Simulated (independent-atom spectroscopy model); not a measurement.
## X-ray reflectivity of LiF / GaAs

Simulated: specular X-ray reflectivity by Parratt recursion with Névot-Croce roughness and Henke factors; no beam divergence or background; θ is the grazing angle of incidence, not 2θ. Photon energy 6930.3 eV; layers from the top.

```csv
layer,density (g/cm³),thickness (nm),roughness of its top (nm)
LiF,2.3,4.76,0.85
GaAs,5.32,substrate,0.55
```

| θ (°) | log₁₀ R |
| --- | --- |
| 0.1 | 0.00 |
| 0.15 | -0.01 |
| 0.2 | -0.01 |
| 0.25 | -0.02 |
| 0.3 | -0.04 |
| 0.35 | -0.13 |
| 0.4 | -1.06 |
| 0.45 | -1.70 |
| 0.5 | -2.27 |
| 0.55 | -2.82 |
| 0.6 | -3.26 |
| 0.65 | -3.33 |
| 0.7 | -3.23 |
| 0.75 | -3.14 |
| 0.8 | -3.11 |
| 0.85 | -3.11 |
| 0.9 | -3.13 |
| 0.95 | -3.19 |
| 1 | -3.26 |
| 1.05 | -3.34 |
| 1.1 | -3.45 |
| 1.15 | -3.57 |
| 1.2 | -3.70 |
| 1.25 | -3.85 |
| 1.3 | -4.01 |
| 1.35 | -4.19 |
| 1.4 | -4.39 |
| 1.45 | -4.60 |
| 1.5 | -4.81 |
| 1.55 | -5.02 |
| 1.6 | -5.17 |
| 1.65 | -5.26 |
| 1.7 | -5.29 |
| 1.75 | -5.29 |
| 1.8 | -5.28 |
| 1.85 | -5.28 |
| 1.9 | -5.29 |
| 1.95 | -5.32 |
| 2 | -5.36 |
| 2.05 | -5.42 |
| 2.1 | -5.49 |
| 2.15 | -5.57 |
| 2.2 | -5.66 |
| 2.25 | -5.76 |
| 2.3 | -5.87 |
| 2.35 | -5.99 |
| 2.4 | -6.10 |
| 2.45 | -6.22 |
| 2.5 | -6.34 |
| 2.55 | -6.45 |
| 2.6 | -6.55 |
| 2.65 | -6.65 |
| 2.7 | -6.73 |
| 2.75 | -6.81 |
| 2.8 | -6.88 |
| 2.85 | -6.95 |
| 2.9 | -7.02 |
| 2.95 | -7.09 |
| 3 | -7.17 |
| 3.05 | -7.25 |

The reflectivity stays below one half from 0.4° on. Away from its ends the grid shows 1 minimum deeper than 0.02 in log₁₀ R, and log₁₀ R is -7.2 at 3.05°.
